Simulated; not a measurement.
An input for a plane-wave PAW code:

```yaml
crystal:
  lattice:
    - [4.9141517481, 0.0, 0.0]
    - [-2.457075874, 4.2557802519, 0.0]
    - [0.0, 0.0, 4.4390047129]
  atoms:
    - { symbol: Ra, position: [0.0, 0.0, 0.0] }
    - { symbol: Te, position: [0.6666666667, 0.3333333333, 0.5] }
basis:
  ecutwfc: 600
  ecutrho_ratio: 5
kpoints:
  mp_grid: { grid: [4, 4, 4] }
hamiltonian:
  xc: pbesol
scf:
  occupations: { method: gaussian, width: 0.05 }
output:
  forces: true
  stress: true
  eigenvalues: true
relax:
  f_tol: 0.04
  max_steps: 40
  cell: { stress_tol: 0.4, fix: [volume] }
```

This is a trial structure: the heavier alkaline earths' oxides and chalcogenides take the rock-salt structure.

Problem. What will the run give?

Solution. Energy lowered by 0.9 meV/atom, pressure -0.6 GPa, gap on the mesh 1.47 eV (PBEsol, scalar-relativistic).

What the program printed, in part:

```
Pseudopotentials: kind: paw
Pseudopotential: Ra, paw, valence charge 20, recommended cutoff 540 eV (normal), Ra.paw
Pseudopotential: Te, paw, valence charge 16, recommended cutoff 420 eV (normal), Te.paw
Crystal: 2 atoms, lattice volume = 92.835 Å³
Basis set: ecut = 600 eV, 3137 PW (Γ), exchange–correlation on 90×90×80 points (8 copies of the dense FFT grid, shifted against one another)
Bands: 22, of which v1, the nominal top of the filled ones, is band 18 counted from 1 (17 counted from 0)
Symmetry: 12 space group operations
Space group: P-6m2 (ITA 187), of the structure as read, at distance tolerance 4.5e-5 Å
k-points: 12 of 64 (time reversal used)
Initial density: superposition of atomic densities (chi_scale 0.1, normalization cell, long waves kept (reshape's long-wave potential 0.00 eV rms))
Initial wavefunctions: pseudopotential atomic-orbital guess
Functional: x = pbesol(κ = 0.804, μ = 0.12346), c = pbesol(β = 0.046)
```

SCF trace (energy estimate counted from the last row; the run made several SCF loops, for ionic steps, more bands or searches for a lower state, numbered loop.iteration):
```tsv
iteration	ΔE (eV)	density residual (eV)
1.1	-1.318	3.31e0
1.2	-0.145	4.05e-1
1.3	4.9e-04	4.67e-2
1.4	3.9e-03	2.74e-3
1.5	2.1e-03	1.79e-4
1.6	1.8e-03	7.06e-6
1.7	1.7e-03	4.78e-7
1.8	1.7e-03	8.95e-9
2.1	2.4e-05	7.57e-5
2.2	1.5e-05	2.50e-5
2.3	0.000	1.08e-6
2.4	-1.0e-06	6.04e-8
3.1	5.0e-05	6.39e-8
3.2	1.0e-06	1.87e-8
3.3	0.000	4.55e-9
3.4	0.000	5.97e-11
```

```
SCF converged after 4 iterations
Free energy (F): -22089.993447 eV
E sigma→0 (E₀):  -22089.993447 eV
Fermi energy:    8.241300 eV
--- Per-component energies (eV) ---
  E_band       = -863.638366
  E_kinetic    = 506.563009
  E_local      = -4597.537098  (includes V_loc(G=0)·N_el)
  E_nonlocal   = 180.856143
  E_hartree    = 2075.461328
  E_xc         = -717.867955
  E_vxc        = -300.615602  (∫ρ·V_xc dr)
  E_paw        = -15845.380819  (= ΣΔE_a)
  E_vpaw       = -803.827812  (= ΣTr[D̂ρ^β])
  E_aug_tail   = 0.000255  (compensation charges beyond the density's cutoff)
  E_ewald      = -3692.681341
  E_core_change = 0.593030  (= ΣΔE_core)
  E_smearing   =  0.000000  (= −TS)
--- Forces (eV/Å), atoms counted from 1 ---
  atom   1  Ra     0.00000000     0.00000000     0.00000000
  atom   2  Te     0.00000000     0.00000000     0.00000000
--- Stress (GPa, compression-positive) ---
       -0.664930       0.000000       0.000000
        0.000000      -0.664930       0.000000
        0.000000       0.000000      -0.590570
  P = ⅓ Tr σ = -0.6401 GPa (-6.401 kbar)
--- Band table (eV; the first three rows and the last of 12) ---
  k-point 0: bands = ["-55.7517", "-55.7517", "-55.7368", "-55.7343", "-55.7343", "-27.5380", "-27.5380", "-27.5334", "-27.5334", "-27.5328", "-21.7981", "-3.4743", "-3.4743", "-3.3722", "-2.2481", "6.7928", "6.7928", "7.5058", "8.9768", "9.3971", "12.1962", "12.1962"]
  k-point 1: bands = ["-55.7517", "-55.7517", "-55.7367", "-55.7343", "-55.7343", "-27.5381", "-27.5381", "-27.5334", "-27.5334", "-27.5324", "-21.7911", "-3.8949", "-3.4448", "-3.4448", "-1.6457", "5.7901", "6.8687", "6.8687", "10.4371", "10.6311", "10.9603", "10.9603"]
  k-point 2: bands = ["-55.7517", "-55.7517", "-55.7367", "-55.7343", "-55.7343", "-27.5382", "-27.5382", "-27.5333", "-27.5333", "-27.5319", "-21.7842", "-4.2342", "-3.4149", "-3.4149", "-1.1878", "4.7844", "6.9252", "6.9252", "10.7782", "10.7782", "11.4644", "11.4644"]
  k-point 11: bands = ["-55.7517", "-55.7517", "-55.7367", "-55.7343", "-55.7343", "-27.5384", "-27.5382", "-27.5333", "-27.5332", "-27.5318", "-21.7758", "-3.8327", "-3.6734", "-3.5385", "-1.7850", "5.7470", "5.8463", "6.9236", "10.0703", "11.7776", "12.3810", "13.3999"]
--- Relaxed structure (2 steps of the walk, 2 accepted, 1 SCFs on fresh bases) ---
  F+E_penalty+E_count = -22089.99344736 eV   max|allowed force component| = 1.156e-17 eV/Å   (the final SCF, on the basis selected at the relaxed cell)
  cell:  # Å, volume = 92.8353 Å³
    - [4.89412, 0.00000, 0.0]
    - [-2.44706, 4.23843, 0.0]
    - [0.0, 0.0, 4.47542]
  atoms:
    - { symbol: Ra, position: [0.00000, 0.00000, 0.0] }
    - { symbol: Te, position: [0.66667, 0.33333, 0.50000] }
```

It took roughly 15 core-seconds on a shared host.

Kohn–Sham gaps of semilocal functionals lie under measured ones, often by a third or more. These numbers lack spin–orbit coupling.
